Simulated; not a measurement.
HfSeS in space group P3m1 (No. 156; Hf on 1a, Se on 1b, S on 1c) at seven volumes, LDA in a plane-wave PAW code, shape and atoms relaxed at each. One row is withheld.

| V (Å³/atom) | P (GPa) |
|---|---|
| 20.039 | 4.90 |
| 20.700 | 2.82 |
| 21.360 | 1.19 |
| 22.021 | 0.00 |
| 22.682 | ? |
| 23.342 | -1.27 |
| 24.003 | -1.49 |

### Question
Fit the shown pressures and predict the withheld one.

### Answer
Third-order Birch–Murnaghan: P = (3/2)B₀(x^(7/2) − x^(5/2))[1 + (3/4)(B′ − 4)(x − 1)] with x = (V₀/V)^(2/3). Least squares on the six rows gives V₀ = 22.049 Å³/atom, B₀ = 30.98 GPa, B′ = 11.62. At V = 22.682, x = 0.9813 and P = -0.74 GPa. The run itself gave -0.80 GPa.

The workflow started from a Materials Project entry (that database holds measured and hypothetical structures alike); the Crystallography Open Database copy checked does not list it. With Se and S taken as one species the cell has the higher symmetry P-3m1, so it may be an ordered model of a mixed-site phase. Whether it is the stable phase at ambient conditions was not checked. The LDA relaxation kept the symmetry of its start; whether a distortion lowers the energy is not shown. The run is not spin-polarised. A crystal of weakly bound layers computed without a dispersion correction: the cell and the soft elastic constants depend strongly on that. Scalar-relativistic: spin–orbit coupling is off unless named, which matters more the heavier the elements.

Potentials: the later of the program's two PAW sets.
